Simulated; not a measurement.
**RhCl₃ in 4 trial structures**

RhCl₃ was placed in 4 structures, taken from a database of computed structures, borrowed from other compounds or built from prototypes, and relaxed with PBEsol and then r2SCAN+rVV10, symmetry kept. Energies are static, from a final single point; gaps are the least over its mesh and special points. Computed values for non-magnetic cells; some structures come from databases, others from prototypes and may be hypothetical.

```csv
start,ends in,volume (Å³/atom),"energy, r2SCAN+rVV10 (meV/atom)","gap, r2SCAN+rVV10 (eV)",shaken (PBEsol)
TiPt3 type (No. 194),P6_3/mmc,25.90,533,0.33,falls 294 meV
TiAl3 type (No. 139),I4/mmm,19.66,1294,metal,not tested
ReO3 type (No. 167),R-3c,19.39,101,0.61,returns (8 atoms)
database cell C2/m (8 atoms),C2/m,21.82,0,1.81,returns (8 atoms)
```
Energies count from the lowest cell; the last column tells what a randomly displaced small cell does when relaxed without symmetry, which tests only the distortions that fit it.

Of the symmetric cells the lowest is the one started from database cell C2/m (8 atoms), which ends in C2/m (No. 12), 101 meV an atom below the next (ReO3 type (No. 167)). Other structures, not tried here, could lie lower.

The falls are PBEsol's, in meV an atom on the shaken cell's own mesh; a cell that falls isn't a minimum, and its place in the table may change once it distorts.

The cells in order of energy (the first three):
- database cell C2/m (8 atoms): C2/m, 21.82 Å³ an atom. Rh has 6 Cl at 2.34–2.35 Å; Cl has 2 Rh at 2.34 Å; Cl has 2 Rh at 2.35 Å.
- ReO3 type (No. 167): R-3c, 19.39 Å³ an atom. Rh has 6 Cl at 2.36 Å; Cl has 2 Rh at 2.36 Å.
- TiPt3 type (No. 194): P6_3/mmc, 25.90 Å³ an atom. Rh has 6 Cl at 2.39 Å; Cl has 2 Rh at 2.39 Å.

The lowest symmetric cell:
```yaml
crystal:
  lattice:
    - [2.98152, -5.16353, 0.01234]
    - [2.98152, 5.16353, 0.01234]
    - [-1.92075, 0.00000, 5.66186]
  atoms:
    - { symbol: Rh, position: [0.16660, 0.83340, 0.00000] }
    - { symbol: Rh, position: [0.83340, 0.16660, 0.00000] }
    - { symbol: Cl, position: [0.92237, 0.57334, 0.23113] }
    - { symbol: Cl, position: [0.42666, 0.07763, 0.76887] }
    - { symbol: Cl, position: [0.77585, 0.77585, 0.76706] }
    - { symbol: Cl, position: [0.22415, 0.22415, 0.23294] }
    - { symbol: Cl, position: [0.57334, 0.92237, 0.23113] }
    - { symbol: Cl, position: [0.07763, 0.42666, 0.76887] }
```

The runs are scalar-relativistic, without spin-orbit coupling.

Wall-clock times with 4 to 8 atoms in the input: r2SCAN+rVV10 single point (4 runs), 15 to 58 s each; PBEsol relaxation (7 runs), 13 s to 5.2 min each; r2SCAN+rVV10 relaxation (4 runs), 43 s to 3.7 min each. They ran on 2 to 4 threads of various Arm Neoverse and Intel Xeon processors. Launch command of the longest: `dft run input.yaml --threads 4 --pin off --max-ram 4608MiB --backend cpu --events-out ev --progress --plain --runs-dir out`. The times give a sense of scale, and aren't a controlled comparison. The hosts were shared, and the program was a development build.
